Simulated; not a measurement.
A relaxed structure of ScAl3. These are PBEsol (plane waves to 420 eV, PAW, scalar-relativistic) values and carry that method's errors.

```cif
data_Al3Sc
_chemical_formula_sum 'Al3 Sc1'
_space_group_name_H-M_alt 'P 1'
_space_group_IT_number 1
_cell_length_a 4.07197
_cell_length_b 4.07197
_cell_length_c 4.07197
_cell_angle_alpha 90.000
_cell_angle_beta 90.000
_cell_angle_gamma 90.000
loop_
_space_group_symop_operation_xyz
  'x, y, z'
loop_
_atom_site_label
_atom_site_type_symbol
_atom_site_fract_x
_atom_site_fract_y
_atom_site_fract_z
_atom_site_occupancy
Al1 Al 0.00000 0.50000 0.00000 1
Al2 Al 0.00000 0.00000 0.50000 1
Al3 Al 0.50000 0.00000 0.00000 1
Sc1 Sc 0.50000 0.50000 0.50000 1
```

Problem. Determine the symmetry and give the standard cell with its independent sites.

Solution. Space group Pm-3m (No. 221); a = b = c = 4.0720 Å, α = β = γ = 90.00°

```
atom  site  symmetry       x       y       z
----  ----  --------  ------  ------  ------
Al      3d    4/mm.m  0.0000  0.0000  0.5000
Sc      1b      m-3m  0.5000  0.5000  0.5000
```

This is the Cu3Au type.

Problem. Give the shortest distances between elements (the closest pairs, up to four, under 3.6 Å).

Solution. Al–Sc 2.88 Å; Al–Al 2.88 Å.

```json
{
  "volume_per_atom": "16.88 Å³",
  "density": "3.10 g/cm³",
  "band_gap": "zero (metallic)",
  "Density of states at the Fermi level": "about 0.32 states/eV/atom (0.05 eV Fermi–Dirac broadening, 12×12×12 k-mesh)"
}
```

No spin polarisation in the result.

The run could not lose the symmetry of its start.

All atoms sit on sites fixed by symmetry, so only the cell could relax.
